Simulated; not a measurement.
HfTiO4 (space group P2_12_12)

```xyz
12
Lattice="4.6993 0.0000 0.0000 0.0000 5.0658 0.0000 0.0000 0.0000 5.6194" Properties=species:S:1:pos:R:3 pbc="T T T"
Hf     0.0000     0.0000     0.4550
Hf     2.3497     2.5329     5.1644
Ti     0.0000     2.5329     2.4036
Ti     2.3497     0.0000     3.2158
O      3.3807     0.8117     4.7909
O      1.3186     4.2540     4.7909
O      1.0311     1.7212     0.8286
O      3.6683     3.3446     0.8286
O      1.2446     1.6430     3.5116
O      3.4548     3.4228     3.5116
O      3.5942     0.8899     2.1078
O      1.1051     4.1759     2.1078
```

The slice is a (001) plane (indices of the conventional cell) with its origin (u = v = 0) at the point (0.281, 0.840, 0.853) (fractional), spanned by u = [100] and v = [010] in vectors of this cell: u (4.70 Å) and v (5.07 Å, at 90° to u). It covers one period; positions are fractions (u, v).

Method: PBEsol (plane waves to 420 eV, PAW, scalar-relativistic). k mesh 6×5×5. Inside the PAW spheres the values are not all-electron values, and peaks at nuclei hang on which shells count as valence. HfTiO4 is run without spin polarisation. HfTiO4 was relaxed with its symmetry unable to fall. Spin-orbit coupling is left out, though Hf is heavy. This structure of HfTiO4 comes from the Materials Project and wasn't matched to a measured cell, so whether it has been observed is unchecked.

Predict the map of the valence electron density on the slice.


| v \ u | 0.00 | 0.15 | 0.31 | 0.46 | 0.62 | 0.77 | 0.92 |
|---|---|---|---|---|---|---|---|
| 0.93 | 0.7 | -0.1 | -0.9 | -1.0 | -1.2 | -0.7 | 0.5 |
| 0.86 | 0.1 | -0.2 | -0.5 | -0.8 | -1.2 | -1.0 | -0.1 |
| 0.79 | -0.4 | 0.4 | 0.2 | -0.7 | -1.2 | -1.3 | -0.7 |
| 0.71 | -0.5 | 1.0 | 0.8 | -0.7 | -1.3 | -1.5 | -1.0 |
| 0.64 | -0.5 | 1.1 | 1.0 | -0.7 | -1.4 | -1.5 | -1.0 |
| 0.57 | -0.6 | 0.7 | 0.6 | -0.7 | -1.3 | -1.4 | -0.9 |
| 0.50 | -0.7 | 0.0 | 0.0 | -0.3 | -0.9 | -1.3 | -0.9 |
| 0.43 | -0.9 | -0.7 | -0.1 | 0.4 | -0.5 | -1.3 | -1.0 |
| 0.36 | -1.1 | -0.9 | 0.2 | 0.8 | -0.2 | -1.2 | -1.1 |
| 0.29 | -1.1 | -0.9 | 0.2 | 0.8 | -0.2 | -1.1 | -1.1 |
| 0.21 | -0.6 | -0.9 | -0.2 | 0.4 | -0.4 | -0.9 | -0.7 |
| 0.14 | 0.0 | -0.5 | -0.6 | -0.3 | -0.7 | -0.7 | -0.1 |
| 0.07 | 0.7 | -0.1 | -1.0 | -0.9 | -1.0 | -0.6 | 0.5 |
| 0.00 | 0.9 | 0.0 | -1.0 | -1.1 | -1.2 | -0.6 | 0.7 |

Values: log₁₀ of the valence density in e/Å³. The scale is logarithmic, as a density can span decades between atoms and voids.
